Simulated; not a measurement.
### Question
Name crystals whose computed values (the unnamed program at the PBEsol level (PAW)) fall in these windows: electron conductivity mass (mₑ) 0.79 to 1.0; gap (eV) 0.19 to 0.25; B₀ by P(V) fit (GPa) 210 to 260.

### Answer


| crystal | electron conductivity mass (mₑ) | gap (eV) | B₀ by P(V) fit (GPa) |
|---|---|---|---|
| SiRu, P2_13 (Ru on 4a, Si on 4a) | 0.91 | 0.22 | 230 |
Others may fit too.

The cell was relaxed under the symmetry of its start. Rows with no word on spin ran without spin polarisation. Scalar-relativistic: spin–orbit coupling is off unless named, which matters more the heavier the elements.

Potentials: the later of the program's two PAW sets.
